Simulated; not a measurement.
Input:

TiO2:
```cif
data_O16Ti8
_chemical_formula_sum 'Ti8 O16'
_space_group_name_H-M_alt 'C2/m'
_space_group_IT_number 12
_space_group_name_Hall '-C 2y'
_cell_length_a 12.19078
_cell_length_b 3.73333
_cell_length_c 6.56138
_cell_angle_alpha 90.000
_cell_angle_beta 107.004
_cell_angle_gamma 90.000
loop_
_space_group_symop_operation_xyz
  'x, y, z'
  '-x, -y, -z'
  '-x, y, -z'
  'x, -y, z'
  'x+1/2, y+1/2, z'
  '-x+1/2, -y+1/2, -z'
  '-x+1/2, y+1/2, -z'
  'x+1/2, -y+1/2, z'
loop_
_atom_site_label
_atom_site_type_symbol
_atom_site_symmetry_multiplicity
_atom_site_Wyckoff_symbol
_atom_site_fract_x
_atom_site_fract_y
_atom_site_fract_z
_atom_site_occupancy
Ti1 Ti 4 i 0.19447 0.00000 0.28267 1
Ti2 Ti 4 i 0.10061 0.00000 0.70958 1
O1 O 4 i 0.05833 0.00000 0.37059 1
O2 O 4 i 0.36147 0.00000 0.29412 1
O3 O 4 i 0.13294 0.00000 0.00369 1
O4 O 4 i 0.26395 0.00000 0.65298 1
```
(The calculation used a cell of 12 atoms; values per cell refer to that cell.)

This is the r²SCAN-relaxed structure.

Q: All from DFT-r²SCAN with PAW potentials, unless another level is named. Estimate the Bader charges.

A: Ti +2.34 to +2.36, O -1.25 to -1.08 e.

The first step of the workflow began from a Materials Project structure, measured or hypothetical; the Crystallography Open Database copy checked does not list it. It is not the phase usual at ambient conditions (space group No. 61, 136, 141). The cell was relaxed with r²SCAN under the symmetry of its start; whether a distortion lowers the energy is not shown. No spin polarisation was allowed.

Potentials: the earlier of the program's two PAW sets. The files were generated under PBE; for other functionals the program regenerates the frozen cores, and for LDA and PBEsol the local potential too.
